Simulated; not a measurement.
HfMo$_{2}$C$_{2}$O$_{2}$:
```yaml
crystal:
  lattice:
    - [3.01324, 0.00000, 0.00000]
    - [-1.50662, 2.60955, 0.00000]
    - [0.00000, 0.00000, 42.00000]
  atoms:
    - { symbol: O, position: [0.66667, 0.33333, 0.40767] }
    - { symbol: Mo, position: [0.33333, 0.66667, 0.43575] }
    - { symbol: C, position: [0.66667, 0.33333, 0.46601] }
    - { symbol: Hf, position: [0.00000, 0.00000, 0.50000] }
    - { symbol: C, position: [0.33333, 0.66667, 0.53399] }
    - { symbol: Mo, position: [0.66667, 0.33333, 0.56425] }
    - { symbol: O, position: [0.33333, 0.66667, 0.59233] }
```
The layer is periodic in x and y and isolated along z.

Relaxed with PBE. Special points in fractions of this cell's reciprocal vectors: Γ (0.000, 0.000, 0.000); M (0.500, 0.000, 0.000); K (0.333, 0.333, 0.000).

Q: List the band energies nearest the Fermi level at these points for DFT-PBE with PAW potentials.

A: In eV from the Fermi level; about four levels below and three above (degenerate sets whole), none deeper than 8.9 eV; points with the same levels are listed once.

```csv
k,below,above
Γ,-3.05 -3.05 -1.59 -0.59,0.02 0.02 0.65
M,-2.54 -2.05 -2.05 -1.06,0.79 1.40 1.75
K,-3.32 -3.32 -1.39 -1.24,0.41 0.41 2.38 2.38
```

Space group P-3m1 (ordered double-metal MXene-type). The layer was typed in or built on a layer type; whether it exists free-standing was not checked. Symmetry was held in the PBE relaxation; whether a distortion lowers the energy is not shown. No spin polarisation was allowed. No Hubbard U is applied. A small band overlap can be real or an error of a semilocal functional. The Fermi level of a semimetal is unsure by some 0.05 eV on such meshes. Scalar-relativistic: spin–orbit coupling is off unless named, which matters more the heavier the elements.

Potentials: the later of the program's two PAW sets.
